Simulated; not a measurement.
ZrAg:
```yaml
crystal:
  lattice:
    - [3.47886, 0.00000, 0.00000]
    - [0.00000, 3.47886, 0.00000]
    - [0.00000, 0.00000, 6.61146]
  atoms:
    - { symbol: Zr, position: [0.50000, 0.00000, 0.14439] }
    - { symbol: Zr, position: [0.00000, 0.50000, 0.85561] }
    - { symbol: Ag, position: [0.50000, 0.00000, 0.61261] }
    - { symbol: Ag, position: [0.00000, 0.50000, 0.38739] }
```

Relaxed with r²SCAN. Special points in fractions of this cell's reciprocal vectors: Γ (0.000, 0.000, 0.000); X (0.000, 0.500, 0.000); M (0.500, 0.500, 0.000); Z (0.000, 0.000, 0.500); R (0.000, 0.500, 0.500); A (0.500, 0.500, 0.500).

Problem. List the band energies nearest the Fermi level at these points for r²SCAN (plane waves, PAW).

Solution. In eV from the Fermi level; about four levels below and three above (degenerate sets whole), none deeper than 8.9 eV; points with the same levels are listed once.

```csv
k,below,above
Γ,-4.42 -3.72 -2.27 -1.58,0.92 0.92 1.16
X,-2.99 -2.99 -1.53 -1.53,0.62 0.62 0.85 0.85
M,-2.30 -2.30 -1.76 -1.76,0.47 0.47 2.07 2.07
Z,-4.85 -4.85 -4.43 -2.01 -1.53,1.17 1.25 1.25
R,-1.30 -1.30 -0.22 -0.22,0.81 0.81 1.61 1.61
A,-1.18 -1.18 -0.93 -0.93,1.85 1.85 3.61 3.61
```

Space group P4/nmm. The workflow started from a Materials Project entry (that database holds measured and hypothetical structures alike); the Crystallography Open Database files this formula in space group No. 129, but the cells were not matched. Whether it is the stable phase at ambient conditions was not checked. The cell was relaxed with r²SCAN under the symmetry of its start; whether a distortion lowers the energy is not shown. No spin polarisation was allowed. Scalar-relativistic: spin–orbit coupling is off unless named, which matters more the heavier the elements.

Potentials: the later of the program's two PAW sets.
